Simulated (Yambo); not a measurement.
Yambo run on a free-standing WSe₂ monolayer (symmetry P-6m2, slab cell 16.3 Å high). The wavefunctions are PBE (stringent potentials; pw.x of Quantum ESPRESSO, ONCV potentials, scalar-relativistic) ones on a 6×6×1 mesh (31 occupied bands); a = 3.271 Å, b = 3.271 Å, c = 16.300 Å, α = 90.00°, β = 90.00°, γ = 120.00°.

Yambo input:

```
rim_cut
gw0
dyson
el_el_corr
HF_and_locXC
ppa
em1d
rim_w
RandQpts= 1000000
RandGvec= 2 Ry
CUTGeo= "slab z"
EXXRLvcs= 104 Ry
VXCRLvcs= 416 Ry
Chimod= "HARTREE"
% BndsRnXp
 20 | 95 |
%
NGsBlkXp= 8 Ry
% LongDrXp
 1.0 | 1.0 | 0.0 |
%
RandGvecW= 1000 mRy
PPAPntXp= 27.2114 eV
% GbndRnge
 1 | 95 |
%
GTermKind= "BG"
DysSolver= "n"
ExtendOut
% QPkrange
 5 | 5 | 32 | 32 |
 7 | 7 | 31 | 32 |
%
```

k points by index: 5 = (0.167, 0.167), 7 = K.

The o-*.qp file then holds:

```
#    K-point    Band    Eo [eV]    E [eV]    E-Eo [eV]    Vxc [eV]    Vnlxc [eV]    Sc|Eo [eV]    Sc|E [eV]    dSc/dw|Eo [eV]    Re(Z)    Im(Z)
#
    5    32    1.690180    2.431604    0.741424    -14.52078    -10.51316    -3.028386    -3.266199    -8.724328    0.757210    -0.003247
    7    31    0.000000    0.049372    0.049372    -15.25983    -15.59094    0.396700    0.380482    -8.967627    0.752119    -0.003064
    7    32    1.694230    2.565690    0.871460    -16.30528    -11.96895    -3.171289    -3.464863    -9.163640    0.748066    -0.003150
```
(The two width columns are left out.) Convergence of these settings isn't established.

Spin-orbit coupling is not included.

Geometry relaxed with PBEsol.
